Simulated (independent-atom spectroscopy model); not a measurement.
# Microprobe k-ratios of NbSi₂

Material: NbSi₂, density 5.602 g/cm³ (from a cell in the Crystallography Open Database). k-ratios are calculated against notional pure-element standards by Monte Carlo with 8000 tracks; absorption is included, secondary fluorescence is not, and H to Be give no line.

Beam 15 keV at normal incidence, take-off angle 52.5°.

```
 line  mass share (%)  k-ratio  k / mass fraction  escaping fraction  mean depth (nm)
Nb Lα            62.3    0.508               0.82               0.77              300
Si Kα            37.7    0.376               1.00               0.83              310
```

Run: 0.75 s of CPU time on 1 thread of Intel(R) Xeon(R) Processor @ 2.60GHz (shared host), peak memory 0.87 GiB. The time includes the standards where they had not yet been cached.
